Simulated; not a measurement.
Cs2O2:
Space group Immm (No. 71); a = 4.314 Å, b = 6.460 Å, c = 7.548 Å, α = 90.00°, β = 90.00°, γ = 90.00°

| atom | site | symmetry | x | y | z |
|---|---|---|---|---|---|
| Cs | 4i | mm2 | 0.0000 | 0.0000 | 0.2541 |
| O | 4g | m2m | 0.0000 | 0.3842 | 0.0000 |
(The calculation used a cell of 4 atoms; values per cell refer to that cell.)

Relaxed at zero pressure with DFT-r²SCAN with PAW potentials.

Question: The volume is lowered by 9 % and shape and atoms relax at that volume. What pressure results, and how do the axes share the change?

Answer: 3.0 GPa; a -4.1 %, b -3.0 %, c -2.1 %; the energy rises by 20 meV/atom.

Question: The gap sampled on the k-mesh is 2.15 eV before. And after?

Answer: 2.35 eV.

Question: Give the new structure.

Answer: 
Space group Immm (No. 71); a = 4.136 Å, b = 6.264 Å, c = 7.389 Å, α = 90.00°, β = 90.00°, γ = 90.00°

| atom | site | symmetry | x | y | z |
|---|---|---|---|---|---|
| Cs | 4i | mm2 | 0.0000 | 0.0000 | 0.2481 |
| O | 4g | m2m | 0.0000 | 0.3812 | 0.0000 |

The phase is kept; no other phase was compared at this pressure.

The first step of the workflow began from a Materials Project structure, measured or hypothetical; the Crystallography Open Database copy checked does not list it. Its standing as an ambient phase is unchecked. The cell was relaxed with r²SCAN under the symmetry of its start; whether a distortion lowers the energy is not shown. Spin–orbit coupling is left out wherever it is not named.

Potentials: the later of the program's two PAW sets.
